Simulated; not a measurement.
Question: Each is relaxed and computed with PBE (plane waves, PAW). Which is the only metal?
A. CaO, CsCl type
B. SiN2, Pa-3 (Si on 4a, N on 8c)
C. TiSi, CsCl type
D. Ba2Ti2N3F3, P-4m2 (Pearson symbol tP10)

Answer: C, TiSi, CsCl type. TiSi: metal; CaO: gap 2.78 eV (indirect); Ba2Ti2N3F3: gap 1.38 eV; SiN2: gap 5.04 eV (indirect). Constructed cells (a structure type filled with these elements, in neither database checked): TiSi, CsCl type. Typed or built starts, not in the databases checked: Ba2Ti2N3F3, P-4m2 (Pearson symbol tP10); SiN2, Pa-3 (Si on 4a, N on 8c). Not the usual ambient phase: CaO, CsCl type. Began spin-polarised and lost the moments: Ba2Ti2N3F3, P-4m2 (Pearson symbol tP10). All cells were relaxed under the symmetry of their starts (and spin orders); stability against distortions was not tested throughout. Rows with no word on spin ran without spin polarisation. Spin–orbit coupling is left out wherever it is not named.

Potentials: the earlier of the program's two PAW sets.
